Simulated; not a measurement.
Simulated powder pattern, Cu Kα, λ = 1.54184 Å (kinematic, ideal powder, no thermal factors, no anomalous dispersion; the 30 strongest lines at most, above 1 %, up to 2θ = 90°):

| 2θ (°) | d (Å) | I/Imax (%) |
|---|---|---|
| 25.25 | 3.528 | 59 |
| 26.86 | 3.319 | 43 |
| 28.66 | 3.115 | 100 |
| 37.19 | 2.417 | 27 |
| 44.48 | 2.037 | 48 |
| 48.57 | 1.875 | 49 |
| 51.83 | 1.764 | 7.5 |
| 52.73 | 1.736 | 38 |
| 53.77 | 1.705 | 17 |
| 55.35 | 1.660 | 2.7 |
| 59.33 | 1.558 | 6.5 |
| 61.77 | 1.502 | 2.8 |
| 67.96 | 1.379 | 17 |
| 70.65 | 1.333 | 5.7 |
| 72.28 | 1.307 | 13 |
| 73.62 | 1.287 | 6.5 |
| 76.69 | 1.243 | 12 |
| 77.08 | 1.237 | 5.9 |
| 79.26 | 1.209 | 1.3 |
| 81.93 | 1.176 | 7.6 |
| 84.91 | 1.142 | 19 |
| 88.14 | 1.108 | 8.6 |
| 88.33 | 1.106 | 1.4 |

The pattern belongs to a structure relaxed with the unnamed program at the LDA level (PAW).

### Question
Which compound is it?
(A) MgTe, wurtzite
(B) Cs, bcc (W type)
(C) CdS, wurtzite
(D) Mg2Sn, fluorite or antifluorite type

### Answer
C, CdS, wurtzite

### Question
Give the lattice parameters.

### Answer
a = 4.073 Å, c = 6.639 Å.

Space group P6_3mc (wurtzite). The LDA relaxation kept the symmetry of its start; phonons on a q-mesh show no instability.

Potentials: the later of the program's two PAW sets.
